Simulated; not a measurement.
CsGdS2 in space group R-3m (No. 166; Cs on 3a, Gd on 3b, S on 6c), PBE (plane waves, PAW), all energies at zero smearing, with the estimated change up to a 700 eV cutoff added, with one set of potentials and settings (totals compare only within such a set). Cell of 4 atoms (1 Cs, 1 Gd, 2 S): -16814.510 eV.

```json
[
 {"element": "Cs", "reference phase": "P6_3/mmc, 2 atoms in the cell", "E (eV/atom)": "-5670.7673"},
 {"element": "Gd", "reference phase": "P6_3/mmc, 2 atoms in the cell, antiferromagnetic as run (real Gd is ferromagnetic)", "E (eV/atom)": "-9332.2281"},
 {"element": "S", "reference phase": "Fddd, 32 atoms in the cell", "E (eV/atom)": "-902.0599"}
]
```

Formation energy per atom, worked out: (-16814.510 − 1×(-5670.7673) − 1×(-9332.2281) − 2×(-902.0599))/4 = -1.849 eV/atom (-178 kJ per mol of atoms), at 0 K, without zero-point energy or fitted corrections.

The workflow started from an entry of the Crystallography Open Database (COD, 293 K), which files this formula under 2 space groups. Whether it is the stable phase at ambient conditions was not checked. The cell was relaxed with PBE under the symmetry of its start; whether a distortion lowers the energy is not shown. Magnetic state: ferromagnetic, the first of 4 collinear starts compared on coarse meshes. Two antiferromagnetic orders came out slightly lower there (-4203.628 against -4203.627 eV/atom), so this is not the lowest state found. The 4f shell is in the valence, and the state reached may lie above the lowest one. No Hubbard U is applied. The references are the lowest solids computed at this level, not always the standard phases. Scalar-relativistic: spin–orbit coupling is off unless named, which matters more the heavier the elements.

Potentials: the later of the program's two PAW sets.
